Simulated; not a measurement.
A starting guess for Lu:

```xyz
2
Lattice="3.5100 0.0000 0.0000 -1.7550 3.0397 0.0000 0.0000 0.0000 5.5633" Properties=species:S:1:pos:R:3 pbc="T T T"
Lu     0.0000     2.0265     4.1725
Lu     1.7550     1.0132     1.3908
```

### Question
What pressure does r²SCAN+D4 in a plane-wave PAW code find here?

### Answer
-1.3 GPa.

### Question
Cell and atoms are relaxed under the start's symmetry. What changes?

### Answer
The volume shrinks by 3.0 % and the energy changes by -5 meV/atom; space group P6_3/mmc. Structure at the end of this first relaxation, on a coarse k-mesh:
```xyz
2
Lattice="3.4939 0.0000 0.0000 -1.7469 3.0258 0.0000 0.0000 0.0000 5.4441" Properties=species:S:1:pos:R:3 pbc="T T T"
Lu     0.0000     2.0172     4.0831
Lu     1.7469     1.0086     1.3610
```

Symmetry was held in the r²SCAN+D4 relaxation. The pairwise dispersion correction was not fitted to metals. Spin–orbit coupling is left out wherever it is not named.

Potentials: the later of the program's two PAW sets.
